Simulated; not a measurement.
BaMoO3:
Space group Pm-3m (No. 221); a = b = c = 4.060 Å, α = β = γ = 90.00°

| atom | site | symmetry | x | y | z |
|---|---|---|---|---|---|
| Ba | 1b | m-3m | 0.5000 | 0.5000 | 0.5000 |
| Mo | 1a | m-3m | 0.0000 | 0.0000 | 0.0000 |
| O | 3d | 4/mm.m | 0.0000 | 0.0000 | 0.5000 |

Relaxed with PBE (plane waves, PAW). Indices refer to the conventional cell of Pm-3m, a = 4.0598 Å, b = 4.0598 Å, c = 4.0598 Å, α = 90.00°, β = 90.00°, γ = 90.00°.

**Question.** Simulate the powder diffraction pattern (Cu Kα, λ = 1.54184 Å; lines above 1 %) up to 2θ = 90°.

**Answer.** Simulated powder pattern, Cu Kα, λ = 1.54184 Å (kinematic, ideal powder, no thermal factors, no anomalous dispersion; the 30 strongest lines at most, above 1 %, up to 2θ = 90°):

```json
[
 {"2θ (°)": "31.16", "d (Å)": "2.871", "I/Imax (%)": "100", "hkl": "(110)"},
 {"2θ (°)": "38.40", "d (Å)": "2.344", "I/Imax (%)": "5.7", "hkl": "(111)"},
 {"2θ (°)": "44.64", "d (Å)": "2.030", "I/Imax (%)": "31", "hkl": "(200)"},
 {"2θ (°)": "55.44", "d (Å)": "1.657", "I/Imax (%)": "39", "hkl": "(211)"},
 {"2θ (°)": "64.97", "d (Å)": "1.435", "I/Imax (%)": "19", "hkl": "(220)"},
 {"2θ (°)": "73.81", "d (Å)": "1.284", "I/Imax (%)": "17", "hkl": "(310)"},
 {"2θ (°)": "78.07", "d (Å)": "1.224", "I/Imax (%)": "1.6", "hkl": "(311)"},
 {"2θ (°)": "82.27", "d (Å)": "1.172", "I/Imax (%)": "6.3", "hkl": "(222)"}
]
```

The workflow started from a Materials Project entry (that database holds measured and hypothetical structures alike); the Crystallography Open Database copy checked does not list it. Whether it is the stable phase at ambient conditions was not checked. Symmetry was held in the PBE relaxation; whether a distortion lowers the energy is not shown. No spin polarisation was allowed. No Hubbard U is applied. Spin–orbit coupling is left out wherever it is not named.

Potentials: the later of the program's two PAW sets.
